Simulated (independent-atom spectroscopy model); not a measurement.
# Angle-resolved photoemission from 0.49 nm LiF on SiO₂

Simulated: angle-resolved photoelectron peak ratio of a uniform film on a substrate, with effective attenuation lengths from TPP-2M inelastic mean free paths (nominal band gaps) corrected for elastic scattering by the single-scattering albedo, Dirac-Hartree-Slater cross sections, magic-angle geometry in the dipole approximation. Angles are from the surface normal. Film LiF (2.33 g/cm³) on SiO₂ (2.2 g/cm³), photon energy 9251.7 eV, peaks F 1s (film) and Si 1s (substrate).

Attenuation lengths: 23.8 nm for the film peak in the film, 21.0 nm for the substrate peak in the film and 15.2 nm in the substrate.

The ratio is R = R∞·[1 − exp(−d/(L_f cos θ))]/exp(−d/(L_s cos θ)), with L_f and L_s the first two lengths and R∞ = 0.6256 the ratio of the bulk signals, which holds the third.

| emission angle (°) | film/substrate ratio |
| --- | --- |
| 0 | 0.0131 |
| 10 | 0.0133 |
| 20 | 0.0139 |
| 30 | 0.0151 |
| 40 | 0.0171 |
| 45 | 0.0186 |
| 50 | 0.0205 |
| 55 | 0.0230 |
